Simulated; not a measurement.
Calculated with an electronic-structure code: GdBPd3, settings compared

Input:

```yaml
crystal:
  lattice:
    - [4.1234256, 0.0, 0.0]
    - [0.0, 4.1234256, 0.0]
    - [0.0, 0.0, 4.1234256]
  atoms:
    - { symbol: B, position: [0.5, 0.5, 0.5] }
    - { symbol: Gd, position: [0.0, 0.0, 0.0], spin: 6.9 }
    - { symbol: Pd, position: [0.0, 0.5, 0.5] }
    - { symbol: Pd, position: [0.5, 0.0, 0.5] }
    - { symbol: Pd, position: [0.5, 0.5, 0.0] }
kpoints:
  mp_grid: { grid: [5, 5, 5], shift: [0, 0, 0] }
magnetization:
  spin_polarized: true
scf:
  occupations: { method: tetrahedron }
hamiltonian:
  pseudopotentials: { kind: paw }
  xc: pbe
basis:
  ecutwfc: 420
output:
  forces: true
  stress: true
  eigenvalues: true
```

The command:

```bash
dft run input.yaml --threads 1 --pin off --max-ram 2560MiB --backend cpu --events-out ev --progress --plain --runs-dir out
```

Origin of the cell: a known structure type with other elements, at an estimated volume, so it need not be a known compound.

Output of this run (shortened):

```
Warning: output.forces, output.stress, relax.cell or npt_langevin: where a Kohn–Sham band that disperses or a degenerate level is filled in part under the method tetrahedron, the forces or th […]
band count auto-derived: 51 (N_el = 75.0; filled up to band 38; 50 by the electrons, moments and atoms)
Pseudopotentials: kind: paw
Pseudopotential: B, paw, valence charge 3, recommended cutoff 420 eV (normal), B.paw
Pseudopotential: Gd, paw, valence charge 18, recommended cutoff 420 eV (normal), Gd.paw
Pseudopotential: Pd, paw, valence charge 18, recommended cutoff 420 eV (normal), Pd.paw
Functional definition: PBE
  exchange = pbe_x(kappa = kappa, mu = beta*pi^2/3)
  correlation = pbe_c(beta = beta)
Crystal: 5 atoms, lattice volume = 70.109 Å³
Basis set: ecut = 420 eV, 1357 PW (Γ), exchange–correlation on 60×60×60 points (8 copies of the dense FFT grid, shifted against one another)
Bands: 51, of which v1, the nominal top of the filled ones, is band 38 counted from 1 (37 counted from 0)
[… 11 lines left out …]
Initial density: superposition of atomic densities (chi_scale 0.1, normalization cell, long waves kept (reshape's long-wave potential 0.00 eV rms))
Starting moments: Σ|m| = 6.9 μB on 1 of 5 sites
Functional: x = pbe(κ = 0.804, μ = 0.219515), c = pbe(β = 0.066725)
SCF iter   1: F=—  HF=-30450.908532 eV  Δρ=6.09e-1  dr2=8.01e2  dr2_m=2.45e1  M=1.182 μB ∫|m|=1.280 μB  defer=1
SCF iter   2: F=—  HF=-30434.600325 eV  Δρ=5.63e-1  dr2=6.86e2  dr2_m=2.08e1  M=1.407 μB ∫|m|=1.446 μB  defer=91
SCF iter   3: F=—  HF=-30422.032316 eV  Δρ=3.24e-1  dr2=3.34e2  dr2_m=3.77e0  M=2.983 μB ∫|m|=3.256 μB  defer=92
SCF iter   4: F=—  HF=-30415.956433 eV  Δρ=2.06e-1  dr2=5.09e1  dr2_m=1.57e1  M=7.057 μB ∫|m|=7.256 μB  defer=99
SCF iter   5: F=—  HF=-30412.578769 eV  Δρ=1.72e-1  dr2=3.18e1  dr2_m=1.01e1  M=7.194 μB ∫|m|=7.285 μB  defer=90
[… 8 lines left out …]
SCF iter  14: F=—  HF=-30408.747167 eV  Δρ=7.32e-4  dr2=5.60e-4  dr2_m=8.78e-5  M=7.136 μB ∫|m|=7.147 μB  defer=89
SCF iter  15: F=—  HF=-30408.747886 eV  Δρ=3.00e-4  dr2=7.32e-5  dr2_m=2.20e-5  M=7.133 μB ∫|m|=7.143 μB  defer=89
SCF iter  16: F=—  HF=-30408.747982 eV  Δρ=1.37e-4  dr2=2.27e-5  dr2_m=2.77e-6  M=7.131 μB ∫|m|=7.141 μB  defer=89
SCF iter  17: F=—  HF=-30408.747960 eV  Δρ=2.34e-5  dr2=6.99e-7  dr2_m=9.51e-8  M=7.131 μB ∫|m|=7.142 μB  defer=89
SCF iter  18: F=-30408.747963 eV  HF=-30408.747963 eV  Δρ=4.60e-6  dr2=6.35e-8  dr2_m=2.93e-10  M=7.131 μB ∫|m|=7.142 μB
SCF 1 converged in 18 iterations: F = -30408.747963 eV  dr2 = 6.35e-8
this state was not tested for a lower state beside it, because cold or Methfessel-Paxton smearing, or corrected tetrahedra, fill the levels in a way that the test cannot read (fill_not_monotonic; see scf.lower_state_search)
SCF converged after 18 iterations
Magnetization: 7.1314 μB (41.0657 up, 33.9343 down)
Absolute magnetization: 7.1446 μB (∫|ρ↑−ρ↓|, with the PAW one-centre terms)
Spin contamination: 0.0822 ħ² per cell (⟨S²⟩ above its minimum at these occupations)
Per-site moments (μB) at R_I (Å): [(0.012912, 0.850457), (6.909794, 1.202727), (0.015550, 0.850457), (0.015550, 0.850457), (0.015550, 0.850457)]
Free energy (F): -30408.747963 eV
Harris-Foulkes:  -30408.747963 eV  (|F-HF|=2.05e-8)
Internal energy: -30408.737725 eV  (E = F + TS)
E sigma→0 (E₀):  -30408.747963 eV
Entropy (-TS):   -0.010237 eV (-2.047 meV/atom)
Fermi energy:    20.753895 eV
--- Per-component energies (eV) ---
  E_band       = -288.798579
  E_kinetic    = 2011.542117
  E_local      = -7155.040188  (includes V_loc(G=0)·N_el)
  E_nonlocal   = 950.415299
  E_hartree    = 2970.157672
  E_xc         = -780.481172
  E_vxc        = -938.172571  (∫ρ·V_xc dr)
  E_paw        = -17780.084064  (= ΣΔE_a)
  E_vpaw       = -1097.860563  (= ΣTr[D̂ρ^β])
  E_aug_tail   = 0.000581  (compensation charges beyond the density's cutoff)
  E_ewald      = -10625.247970
  E_smearing   = -0.010237  (= −TS)
[… 2 lines left out …]
  atom   1  B      0.000000     0.000000     0.000000
  atom   2  Gd    -0.000000     0.000000    -0.000000
  atom   3  Pd     0.000000     0.000000     0.000000
  atom   4  Pd    -0.000000    -0.000000     0.000000
  atom   5  Pd     0.000000    -0.000000     0.000000
  max |Σ_I F_I| component: 0.0 eV/Å
--- Stress (GPa, compression-positive) ---
       29.785011       0.000000       0.000000
       -0.000000      29.785011       0.000000
       -0.000000       0.000000      29.785011
  P = ⅓ Tr σ = 29.7850 GPa (297.850 kbar)
```

The same input was run again with these changes:

1. `magnetization` { spin_polarized: true } → { spin_polarized: true } (starts: random); `accuracy` default → medium; `scf.occupations.method` tetrahedron → methfessel_paxton; `scf.occupations.width` default → 0.001; typed moments: B1 -1, Gd2 -1, Pd3 1, Pd4 -1, Pd5 1
2. `scf.lower_state_search` default → "off"; `scf.mixing.algorithm` default → broyden; `scf.mixing.beta` default → 0.9
3. `kpoints.mp_grid.shift` [0, 0, 0] → [0.5, 0.5, 0.5]
4. `hamiltonian.hubbard` default → { sites: [{ species: Pd, l: d, u_eff: 5.0 }], double_counting: fll }

```csv
run,end,SCF iterations,P (GPa),max force component (eV/Å),moment (μB),ΔE(σ→0) (meV/atom)
base,converged,18,29.79,0.000,7.13,0
1,converged,20,29.81,0.000,7.37,0.18
2,converged,30,29.79,0.000,7.13,0.00
3,converged,18,29.71,0.000,7.12,0.09
4,converged,19,34.31,0.000,7.14,–
```

Energies are compared only where functional, datasets, charge and starting cell are the same.

Caveats of the base run: f shells without a U or exact exchange are poorly placed; forces and stress under tetrahedra may miss the slope of the energy; no spin-orbit coupling, though heavy elements are present; one start, so the magnetic state may not be the lowest; the given cell is far from equilibrium, with atoms too close or a volume far off; the k mesh is coarse if the cell is a metal.


The base run ran for 8.2 s on 1 thread of Intel(R) Xeon(R) Platinum 8488C (Sapphire Rapids), with other jobs on the host, peak memory 0.48 GiB, from the program's own first density.
